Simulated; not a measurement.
With PBE in a plane-wave PAW code, BaCuSb in the hexagonal phase (P6_3/mmc; Ba on 2a, Cu on 2c, Sb on 2d) relaxes to a = 4.623 Å, c = 9.591 Å. Against the elements it lies at -0.72 eV/atom, with no fitted shifts.

Electronic character: metallic (no gap).

The first step of the workflow began from a Materials Project structure, measured or hypothetical; the Crystallography Open Database copy checked does not list it. With Cu and Sb taken as one species the cell has the higher symmetry P6/mmm, so it may be an ordered model of a mixed-site phase. Its standing as an ambient phase is unchecked. The PBE relaxation kept the symmetry of its start; its stability against distortions is not shown here. The run is not spin-polarised. The references are the lowest solids computed at this level, not always the standard phases. Scalar-relativistic: spin–orbit coupling is off unless named, which matters more the heavier the elements.

Potentials: the later of the program's two PAW sets.
